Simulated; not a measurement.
Al2O3:
```cif
data_Al8O12
_chemical_formula_sum 'Al8 O12'
_space_group_name_H-M_alt 'Pbcn'
_space_group_IT_number 60
_space_group_name_Hall '-P 2n 2ab'
_cell_length_a 7.02953
_cell_length_b 4.81196
_cell_length_c 4.94973
_cell_angle_alpha 90.000
_cell_angle_beta 90.000
_cell_angle_gamma 90.000
loop_
_atom_site_label
_atom_site_type_symbol
_atom_site_symmetry_multiplicity
_atom_site_Wyckoff_symbol
_atom_site_fract_x
_atom_site_fract_y
_atom_site_fract_z
_atom_site_occupancy
Al1 Al 8 d 0.39026 0.25218 0.03112 1
O1 O 8 d 0.34615 0.10731 0.39771 1
O2 O 4 c 0.00000 0.04967 0.25000 1
```

Relaxed at zero pressure with the unnamed program at the PBEsol level (PAW).

**Question.** The volume is lowered by 9 % and shape and atoms relax at that volume. What pressure results, and how do the axes share the change?

**Answer.** 27.6 GPa; a -3.2 %, b -3.1 %, c -3.0 %; the energy rises by 60 meV/atom.

**Question.** The gap sampled on the k-mesh is 5.50 eV before. And after?

**Answer.** 6.61 eV.

**Question.** Give the new structure.

**Answer.** 
Space group Pbcn (No. 60); a = 6.805 Å, b = 4.663 Å, c = 4.802 Å, α = β = γ = 90.00°

```json
[
 {"atom": "Al", "site": "8d", "symmetry": "1", "x": "0.3889", "y": "0.2525", "z": "0.0339"},
 {"atom": "O", "site": "8d", "symmetry": "1", "x": "0.3458", "y": "0.1074", "z": "0.3971"},
 {"atom": "O", "site": "4c", "symmetry": ".2.", "x": "0.0000", "y": "0.0524", "z": "0.2500"}
]
```

The phase is kept; no other phase was compared at this pressure.

The workflow started from a Materials Project entry (that database holds measured and hypothetical structures alike); the Crystallography Open Database copy checked does not list it. It is not the phase usual at ambient conditions (space group No. 167). Symmetry was held in the PBEsol relaxation; whether a distortion lowers the energy is not shown.

Potentials: the later of the program's two PAW sets.
